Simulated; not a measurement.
BaF2:
```xyz
3
Lattice="4.2090 0.0000 0.0000 -2.1045 3.6451 0.0000 0.0000 0.0000 30.0000" Properties=species:S:1:pos:R:3 pbc="T T F"
F      2.1045     1.2150    14.0279
Ba     0.0000     0.0000    15.0000
F      0.0000     2.4300    15.9721
```
Free-standing layer in the xy plane with vacuum along z and no interaction between images.

Relaxed with PBE.

### Question
Tabulate the total density of states from PBE in a plane-wave PAW code.

### Answer
States/eV per cell of 3 atoms, means over 0.25 eV bins, energy of the bin centre from the valence-band maximum.

| E (eV) | total |
|---|---|
| -7.85 | 0.00 |
| -7.60 | 0.00 |
| -7.35 | 0.00 |
| -7.10 | 0.00 |
| -6.85 | 0.00 |
| -6.60 | 0.00 |
| -6.35 | 0.00 |
| -6.10 | 0.00 |
| -5.85 | 0.00 |
| -5.60 | 0.00 |
| -5.35 | 0.00 |
| -5.10 | 0.00 |
| -4.85 | 0.00 |
| -4.60 | 0.00 |
| -4.35 | 0.00 |
| -4.10 | 0.00 |
| -3.85 | 0.00 |
| -3.60 | 0.00 |
| -3.35 | 0.00 |
| -3.10 | 0.00 |
| -2.85 | 0.00 |
| -2.60 | 0.00 |
| -2.35 | 0.00 |
| -2.10 | 0.00 |
| -1.85 | 0.00 |
| -1.60 | 0.00 |
| -1.35 | 0.00 |
| -1.10 | 2.83 |
| -0.85 | 10.73 |
| -0.60 | 5.45 |
| -0.35 | 8.11 |
| -0.10 | 20.89 |
| 0.15 | 0.00 |
| 0.40 | 0.00 |
| 0.65 | 0.00 |
| 0.90 | 0.00 |
| 1.15 | 0.00 |
| 1.40 | 0.00 |
| 1.65 | 0.00 |
| 1.90 | 0.00 |
| 2.15 | 0.00 |
| 2.40 | 0.00 |
| 2.65 | 0.00 |
| 2.90 | 0.00 |
| 3.15 | 0.00 |
| 3.40 | 0.00 |
| 3.65 | 0.00 |
| 3.90 | 0.00 |
| 4.15 | 0.00 |
| 4.40 | 0.00 |
| 4.65 | 0.00 |
| 4.90 | 0.00 |
| 5.15 | 0.00 |
| 5.40 | 0.00 |
| 5.65 | 0.00 |
| 5.90 | 0.00 |
| 6.15 | 0.00 |
| 6.40 | 0.53 |
| 6.65 | 0.62 |
| 6.90 | 0.72 |
| 7.15 | 1.06 |
| 7.40 | 2.24 |

Space group P-3m1 (1T MX2-type). The layer was typed in or built on a layer type; whether it exists free-standing was not checked. Symmetry was held in the PBE relaxation; whether a distortion lowers the energy is not shown. Spin–orbit coupling is left out wherever it is not named.

Potentials: the later of the program's two PAW sets.
